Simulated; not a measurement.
Given:

ScPd$_{3}$N:
```yaml
crystal:
  lattice:
    - [4.18032, 0.00000, 0.00000]
    - [0.00000, 4.18032, 0.00000]
    - [0.00000, 0.00000, 4.18032]
  atoms:
    - { symbol: Sc, position: [0.00000, 0.00000, 0.00000] }
    - { symbol: Pd, position: [0.00000, 0.50000, 0.50000] }
    - { symbol: Pd, position: [0.50000, 0.00000, 0.50000] }
    - { symbol: Pd, position: [0.50000, 0.50000, 0.00000] }
    - { symbol: N, position: [0.50000, 0.50000, 0.50000] }
```

This is the r²SCAN-relaxed structure.

All from r²SCAN (plane waves, PAW), unless another level is named. Predict the electronic character.

metallic (no gap).

And the density of states at the Fermi level?

0.33 states/eV per atom (mean over ±0.08 eV).

What about the formation energy from the elements (no fitted shifts)?

-25 kJ/mol of atoms.

What about the gap with spin–orbit coupling?

none (metallic).

Space group Pm-3m (anti-perovskite). The start of the workflow was typed in or built on a structure type; neither database checked (COD, Materials Project) lists it. Its standing as an ambient phase is unchecked. The cell was relaxed with r²SCAN under the symmetry of its start; its stability against distortions is not shown here. No spin polarisation was allowed. The references are the lowest solids computed at this level, not always the standard phases (solids in place of the gases). Spin–orbit coupling is left out wherever it is not named.

Potentials: the earlier of the program's two PAW sets. The files were generated under PBE; for other functionals the program regenerates the frozen cores, and for LDA and PBEsol the local potential too.
